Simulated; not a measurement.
Cd4TeSe3 in space group Pmm2 (No. 25; Pearson symbol oP8) under volume change, plane-wave PAW r²SCAN, shape and atoms relaxed at each volume.

```tsv
V (Å³/atom)	E − E(relaxed) (meV/atom)	P (GPa)	gap on the k-mesh (eV)
27.610	44.1	5.64	1.06
28.520	18.5	3.44	0.99
29.431	4.4	1.58	0.92
30.341	0.0	0.00	0.85
31.251	3.9	-1.33	0.79
32.161	14.7	-2.46	0.72
33.072	31.5	-3.41	0.67
```

Q: What does a third-order Birch–Murnaghan fit give for V₀, B₀ and B′?

A: V₀ = 30.34 Å³/atom, B₀ = 48.2 GPa, B′ = 4.6.

Q: How does the gap respond to pressure near equilibrium?

A: dE_g/d ln V ≈ -2.2 eV, so dE_g/dP = −(dE_g/d ln V)/B₀ ≈ 45 meV/GPa (for the gap sampled on this mesh).

The first step of the workflow began from a Materials Project structure, measured or hypothetical; the Crystallography Open Database copy checked does not list it. Whether it is the stable phase at ambient conditions was not checked. Symmetry was held in the r²SCAN relaxation; its stability against distortions is not shown here. Spin–orbit coupling is left out wherever it is not named.

Potentials: the later of the program's two PAW sets.
